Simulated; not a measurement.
HfO$_{2}$:
```cif
data_Hf4O8
_chemical_formula_sum 'Hf4 O8'
_space_group_name_H-M_alt 'Pca21'
_space_group_IT_number 29
_space_group_name_Hall 'P 2c -2ac'
_cell_length_a 5.22824
_cell_length_b 5.01722
_cell_length_c 5.04153
_cell_angle_alpha 90.000
_cell_angle_beta 90.000
_cell_angle_gamma 90.000
loop_
_atom_site_label
_atom_site_type_symbol
_atom_site_symmetry_multiplicity
_atom_site_Wyckoff_symbol
_atom_site_fract_x
_atom_site_fract_y
_atom_site_fract_z
_atom_site_occupancy
Hf1 Hf 4 a 0.03290 0.26756 0.24230 1
O1 O 4 a 0.36799 0.07173 0.37991 1
O2 O 4 a 0.23402 0.54033 0.49079 1
```

Relaxed at zero pressure with the unnamed program at the PBEsol level (PAW).

Q: The volume is raised by 3 % and shape and atoms relax at that volume. What pressure results, and how do the axes share the change?

A: -6.0 GPa; a 1.1 %, b 0.9 %, c 1.0 %; the energy rises by 6 meV/atom.

Q: The gap sampled on the k-mesh is 4.36 eV before. And after?

A: 4.30 eV.

Q: Give the new structure.

A: 
Space group Pca2₁ (No. 29); a = 5.2854 Å, b = 5.0607 Å, c = 5.0925 Å, α = β = γ = 90.00°

```tsv
atom	site	symmetry	x	y	z
Hf	4a	1	0.0329	0.2661	0.2393
O	4a	1	0.3643	0.0663	0.3847
O	4a	1	0.2277	0.5357	0.4891
```

The phase is kept; no other phase was compared at this pressure.

Space group Pca2_1. Symmetry was held in the PBEsol relaxation. No spin polarisation was allowed. Spin–orbit coupling is left out wherever it is not named.

Potentials: the later of the program's two PAW sets.
